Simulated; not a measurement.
Relaxed-ion elastic tensor of ZrO$_{2}$ in space group Pnma (No. 62; Zr on 4c, O on 4c, O on 4c) in GPa (Voigt order), LDA in a plane-wave PAW code; density 6.21 g/cm³, 10.98 Å³ per atom.

```
 384   134   197   0.0   0.0   0.0
 134   392   269   0.0   0.0   0.0
 197   269   322   0.0   0.0   0.0
 0.0   0.0   0.0   161   0.0   0.0
 0.0   0.0   0.0   0.0   106   0.0
 0.0   0.0   0.0   0.0   0.0  95.4
```

Task: Is the crystal mechanically stable?

Result: Yes: the smallest eigenvalue of C is 68.6 GPa.

Task: Work out the Voigt, Reuss and Hill averages.

Result: K_V = 255, K_R = 253, K_H = 254; G_V = 105, G_R = 79.4, G_H = 92.4 GPa.

Task: Give Young's modulus, Poisson's ratio, Pugh's ratio and the universal anisotropy index.

Result: E = 9KG/(3K + G) = 247 GPa; ν = 0.34; K/G = 2.75 (ductile by the Pugh limit of 1.75); A_U = 5G_V/G_R + K_V/K_R − 6 = 1.65.

Task: Estimate the sound speeds and the Debye temperature.

Result: v_l = √((K + 4G/3)/ρ) = 7800 m/s, v_t = √(G/ρ) = 3860 m/s, mean 4330 m/s; Θ = (h/k)(3n/4πV)^(1/3) v_m = 580 K.

Task: How much does each axis shrink under pressure?

Result: Linear compressibilities β_i = Σ_j S_ij (j = 1 to 3): x 1.6, y 1.3, z 1.0 per TPa.

The first step of the workflow began from a Materials Project structure, measured or hypothetical; the Crystallography Open Database copy checked does not list it. It is not the phase usual at ambient conditions (space group No. 14). The LDA relaxation kept the symmetry of its start; phonons on a q-mesh show no instability. No spin polarisation was allowed.

Potentials: the later of the program's two PAW sets.
